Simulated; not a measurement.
In plane-wave PAW PBEsol, LiNbO3 in the trigonal phase (R-3c; Li on 6a, Nb on 6b, O on 18e) relaxes to a = 5.183 Å, c = 13.648 Å. Li has 3 nearest neighbours from 1.97 Å (trigonal planar); Nb has 6 nearest neighbours from 1.98 Å (octahedral). Its formation energy from the elements is -2.56 eV/atom, with no fitted shifts.

The Kohn–Sham gap is 2.55 eV (indirect). The screened hybrid HSE06 puts the gap at 3.96 eV. Gap from PBEsol with spin–orbit coupling: 2.55 eV. Electrons at the band edge weigh 0.32, 0.53, 6.9 mₑ (principal values). The hole mass is 1.3, 2.1, 2.1 mₑ (principal values).

The bulk modulus is 151 GPa. The relaxed-ion elastic constants in GPa are C11 = 281, C12 = 70.8, C13 = 99.6, C14 = -30.7, C33 = 268, C44 = 101. The elastic constants imply a Debye temperature near 681 K. Perturbation theory gives ε∞ = 6.14 (xx = yy), 6.85 (zz). Born charges are Li +1.13, Nb +8.62, O -3.25 e.

The first step of the workflow began from a Materials Project structure, measured or hypothetical; the Crystallography Open Database files this formula in space group No. 167, but the cells were not matched. It is not the phase usual at ambient conditions (space group No. 161). The PBEsol relaxation kept the symmetry of its start; its stability against distortions is not shown here. No spin polarisation was allowed. The references are the lowest solids computed at this level, not always the standard phases (solids in place of the gases). Spin–orbit coupling is left out wherever it is not named.

Potentials: the earlier of the program's two PAW sets. The files were generated under PBE; for other functionals the program regenerates the frozen cores, and for LDA and PBEsol the local potential too.
